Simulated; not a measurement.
Consider the following.

NaH4IO2:
```
CELL_PARAMETERS angstrom
      5.71676     0.00000     0.00000
      1.16903    -6.73969     0.00000
     -2.87750     2.83659    -5.70762
ATOMIC_POSITIONS crystal
  Na 0.68227 0.52368 0.87102
  Na 0.31773 0.47632 0.12898
  H  0.37511 0.86586 0.11054
  H  0.62489 0.13414 0.88946
  H  0.19006 0.71646 0.85839
  H  0.80994 0.28354 0.14161
  H  0.06314 0.86810 0.27244
  H  0.93686 0.13190 0.72756
  H  0.95408 0.73553 0.35299
  H  0.04592 0.26447 0.64701
  I  0.75373 0.77506 0.61760
  I  0.24627 0.22494 0.38240
  O  0.35558 0.71334 0.98292
  O  0.64442 0.28666 0.01708
  O  0.00416 0.71840 0.22606
  O  0.99584 0.28160 0.77394
```

This is the LDA-relaxed structure. Cartesian axes are those of the cell as given.

Question: All from the unnamed program at the LDA level (PAW), unless another level is named. Predict the Born charges (a third of the trace).

Answer: Na +1.14, H +0.57 to +0.60, I -0.99, O -1.25 to -1.24 e.

Question: And the electronic dielectric constant ε∞ (DFPT)?

Answer: 2.82 (xx), 2.90 (yy), 2.81 (zz).

Space group P-1. The first step of the workflow began from a Materials Project structure, measured or hypothetical; the Crystallography Open Database files this formula in space group No. 2, but the cells were not matched. Whether it is the stable phase at ambient conditions was not checked. The cell was relaxed with LDA under the symmetry of its start; of distortions, only those at the zone centre were tested. A crystal of weakly bound layers computed without a dispersion correction: the cell and the soft elastic constants depend strongly on that. Scalar-relativistic: spin–orbit coupling is off unless named, which matters more the heavier the elements.

Potentials: the later of the program's two PAW sets.
